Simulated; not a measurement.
Te2W (P6_3/mmc) was relaxed and computed twice (plane waves, PAW), once with PBE+D3(BJ) and once with r²SCAN+D4.

```csv
,run 1,run 2
cell,"a = b = 3.5437 Å, c = 14.2912 Å, α = β = 90.00°, γ = 120.00°","a = b = 3.500 Å, c = 13.741 Å, α = β = 90.00°, γ = 120.00°"
gap (eV),1.00,0.69
ΔH_f (eV/atom),-0.09,-0.07
"highest Γ mode, no LO–TO term (cm⁻¹)",247,244
electron conductivity mass (mₑ),0.45,0.38
```

Problem. Which run used which functional?

Solution. Run 1 is r²SCAN+D4, run 2 is PBE+D3(BJ).

Standing as an ambient phase not checked: Te2W, P6_3/mmc (Te on 4f, W on 2d). All cells were relaxed under the symmetry of their starts (and spin orders); stability against distortions was not tested throughout. Rows with no word on spin ran without spin polarisation. Spin–orbit coupling is left out wherever it is not named.

Potentials: the later of the program's two PAW sets.

The program is a plane-wave DFT code.

Formation energies count from the lowest solids of the elements computed at the same level, not from gases.
